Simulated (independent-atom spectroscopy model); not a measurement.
## X-ray reflectivity of MoSe₂ / MgF₂ / Si

Simulated: specular X-ray reflectivity by Parratt recursion with Névot-Croce roughness and Henke factors; no beam divergence or background; θ is the grazing angle of incidence, not 2θ. Photon energy 10000 eV; layers from the top.

```
layer  density (g/cm³)  thickness (nm)  roughness of its top (nm)
MoSe₂             6.57            2.25                       0.26
 MgF₂             3.14            15.4                       0.16
   Si             2.33       substrate                       0.82
```

```csv
θ (°),log₁₀ R
0.09,-0.01
0.13,-0.01
0.17,-0.02
0.21,-0.27
0.25,-0.92
0.29,-1.34
0.33,-1.33
0.37,-1.50
0.41,-1.77
0.45,-1.94
0.49,-1.96
0.53,-2.01
0.57,-2.16
0.61,-2.33
0.65,-2.42
0.69,-2.45
0.73,-2.52
0.77,-2.64
0.81,-2.78
0.85,-2.87
0.89,-2.92
0.93,-2.99
0.97,-3.11
1.01,-3.24
1.05,-3.35
1.09,-3.43
1.13,-3.51
1.17,-3.64
1.21,-3.79
1.25,-3.92
1.29,-4.03
1.33,-4.14
1.37,-4.30
1.41,-4.48
1.45,-4.64
1.49,-4.78
1.53,-4.92
1.57,-5.07
1.61,-5.18
1.65,-5.21
1.69,-5.18
1.73,-5.14
1.77,-5.09
1.81,-5.04
1.85,-4.99
1.89,-4.94
1.93,-4.91
1.97,-4.89
2.01,-4.88
2.05,-4.87
2.09,-4.87
2.13,-4.87
2.17,-4.88
2.21,-4.90
2.25,-4.92
2.29,-4.95
2.33,-4.98
2.37,-5.02
2.41,-5.06
2.45,-5.11
```

The reflectivity stays below one half from 0.25° on. Away from its ends the grid shows 1 minimum deeper than 0.02 in log₁₀ R, and log₁₀ R is -5.1 at 2.45°.
